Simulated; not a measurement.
BeF₂:
```yaml
crystal:
  lattice:
    - [4.75437, 0.00000, 0.00000]
    - [-2.37719, 4.11741, 0.00000]
    - [0.00000, 0.00000, 5.20371]
  atoms:
    - { symbol: Be, position: [0.46965, 0.00000, 0.33333] }
    - { symbol: Be, position: [0.00000, 0.46965, 0.66667] }
    - { symbol: Be, position: [0.53035, 0.53035, 0.00000] }
    - { symbol: F, position: [0.41498, 0.26820, 0.21453] }
    - { symbol: F, position: [0.73180, 0.14678, 0.54787] }
    - { symbol: F, position: [0.85322, 0.58502, 0.88120] }
    - { symbol: F, position: [0.26820, 0.41498, 0.78547] }
    - { symbol: F, position: [0.14678, 0.73180, 0.45213] }
    - { symbol: F, position: [0.58502, 0.85322, 0.11880] }
```

Relaxed with PBEsol. Independent-particle spectrum: no excitons, no local fields, no scissors shift; 0.1 eV broadening; ε₁ of the summed bands alone.

**Question.** Tabulate the dielectric function from PBEsol (plane waves, PAW).

**Answer.** 

```
E (eV)  ε₁ xx  ε₂ xx  ε₁ zz  ε₂ zz
------  -----  -----  -----  -----
0.0      1.66   0.00   1.66   0.00
0.4      1.66   0.00   1.66   0.00
0.8      1.66   0.00   1.67   0.00
1.2      1.66   0.00   1.67   0.00
1.6      1.66   0.00   1.67   0.00
2.0      1.67   0.00   1.68   0.00
2.4      1.67   0.00   1.68   0.00
2.8      1.68   0.00   1.69   0.00
3.2      1.69   0.00   1.70   0.00
3.6      1.70   0.00   1.71   0.00
4.0      1.71   0.00   1.72   0.00
4.4      1.72   0.00   1.73   0.00
4.8      1.74   0.00   1.74   0.00
5.2      1.75   0.00   1.76   0.00
5.6      1.77   0.00   1.78   0.00
6.0      1.79   0.00   1.80   0.00
6.4      1.82   0.00   1.83   0.00
6.8      1.85   0.00   1.86   0.00
7.2      1.89   0.00   1.90   0.00
7.6      1.93   0.00   1.94   0.00
8.0      1.99   0.00   2.00   0.00
8.4      2.07   0.00   2.08   0.00
8.8      2.21   0.00   2.23   0.00
9.2      2.37   0.26   2.39   0.27
9.6      2.31   0.41   2.33   0.43
10.0     2.26   0.51   2.27   0.52
10.4     2.22   0.58   2.23   0.59
10.8     2.19   0.64   2.20   0.65
11.2     2.16   0.69   2.18   0.73
11.6     2.14   0.72   2.15   0.76
12.0     2.12   0.77   2.12   0.81
```

**Question.** From ε at 10.5 eV (xx: 2.21 + 0.59i), find n, k, the normal reflectivity and the absorption coefficient.

**Answer.** n = 1.50, k = 0.197, R = 5 %, α = 2kE/ħc = 210000 cm⁻¹.

With all bands, ε∞ without local fields is 1.88 (xx = yy), 1.89 (zz). DFPT, with local fields, gives 1.83 (xx = yy), 1.84 (zz).

Space group P3_121. The workflow started from a Materials Project entry (that database holds measured and hypothetical structures alike); the Crystallography Open Database files this formula in space group No. 152, but the cells were not matched. Its standing as an ambient phase is unchecked. The PBEsol relaxation kept the symmetry of its start; phonons on a q-mesh show no instability.

Potentials: the later of the program's two PAW sets.
